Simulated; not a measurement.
MgPd₅ (space group R32)

```xyz
6
Lattice="2.3832 1.3759 4.5153 -2.3832 1.3759 4.5153 0.0000 -2.7519 4.5153" Properties=species:S:1:pos:R:3 pbc="T T T"
Mg     0.0000     0.0000     0.0000
Pd    -0.7897     1.3678     6.7730
Pd    -0.7897    -1.3678     6.7730
Pd     1.5794     0.0000     6.7730
Pd     0.0000     0.0000     4.4964
Pd     0.0000     0.0000     9.0496
```

The slice is a (1 -1 0 2) plane (indices of the conventional cell) through the point (0.169, 0.500, 0.831) (fractional), spanned by u = [1 0 -1] and v = [010] in vectors of this cell: u (4.77 Å) and v (5.29 Å, at 90° to u). It covers one period; positions are fractions (u, v).

All values below come from PBEsol (plane waves to 420 eV, PAW, scalar-relativistic). k mesh 12×12×12. Near the nuclei the fields are pseudised (PAW); where an atom keeps semicore shells as valence, they peak there. MgPd5 is run without spin polarisation. MgPd5 was relaxed with its symmetry unable to fall. This structure of MgPd5 comes from the Materials Project and wasn't matched to a measured cell, so whether it has been observed is unchecked.

**Question.** What is the ELF at the density minimum of the shortest Mg–Pd line in this plane (2.76 Å)?

**Answer.** 0.08.

**Question.** What is the valence density on the shortest Mg–Pd line in this plane (2.76 Å), at its minimum between the atoms?

**Answer.** 0.15 e/Å³.

**Question.** Predict the map of the electron localisation function (ELF) on the slice.

**Answer.** 
| v \ u | 0.00 | 0.14 | 0.28 | 0.41 | 0.55 | 0.69 | 0.83 | 0.97 |
|---|---|---|---|---|---|---|---|---|
| 0.88 | 0.54 | 0.34 | 0.21 | 0.20 | 0.19 | 0.20 | 0.26 | 0.54 |
| 0.75 | 0.25 | 0.20 | 0.19 | 0.20 | 0.21 | 0.23 | 0.25 | 0.27 |
| 0.62 | 0.07 | 0.23 | 0.19 | 0.21 | 0.27 | 0.04 | 0.26 | 0.04 |
| 0.50 | 0.08 | 0.25 | 0.20 | 0.20 | 0.27 | 0.24 | x | 0.30 |
| 0.38 | 0.07 | 0.23 | 0.19 | 0.21 | 0.27 | 0.04 | 0.26 | 0.04 |
| 0.25 | 0.25 | 0.20 | 0.19 | 0.20 | 0.21 | 0.23 | 0.25 | 0.27 |
| 0.12 | 0.54 | 0.34 | 0.21 | 0.20 | 0.19 | 0.20 | 0.26 | 0.54 |
| 0.00 | x | 0.52 | 0.20 | 0.21 | 0.21 | 0.22 | 0.42 | x |

Values: electron localisation function (ELF). Points within 0.5 Å of a nucleus are blanked (x), as the pseudised field means little there.
